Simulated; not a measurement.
# Two states of FeP

```xyz
4
Lattice="5.0123 2.5062 2.5062 2.5062 5.0123 2.5062 2.5062 2.5062 5.0123" Properties=species:S:1:pos:R:3 pbc="T T T"
Fe    0.0000    0.0000    0.0000
Fe    5.0123    5.0123    5.0123
P     2.5062    2.5062    2.5062
P     7.5185    7.5185    7.5185
```

Level: r2SCAN; 500 eV; 6×6×6 Γ-centred mesh; fermi-dirac occupations (width 0.0571 eV); the program, fixed geometry.

State A: Fe1 up, Fe2 up (collinear spin). State B: Fe1 up, Fe2 down (collinear spin).

**Question.** Compare the two self-consistent states.

**Answer.** State B is lower by 39.2 meV an atom at zero smearing; in free energy at this smearing B lies -37.7 meV an atom from A.

```json
{"state": "A", "free energy (meV/atom)": "37.7", "largest moment in a small sphere (μB)": "3.13", "net moment (μB/cell)": "6.49", "gap on mesh (eV)": "metal", "pressure (GPa)": "-10.0", "largest force (eV/Å)": "0.01"}
{"state": "B", "free energy (meV/atom)": "0.0", "largest moment in a small sphere (μB)": "3.30", "net moment (μB/cell)": "0.00", "gap on mesh (eV)": "metal", "pressure (GPa)": "-5.7", "largest force (eV/Å)": "0.00"}
```

Origin: a known structure type with other elements, at an estimated volume, so it need not be a known compound. Caveats: the k mesh is coarse if the cell is a metal.

Of two timed runs behind this (inputs of 4 atoms), the shorter took 48 s of wall time and the longer 2.9 min, on one thread (processor not recorded). The program was a development build.
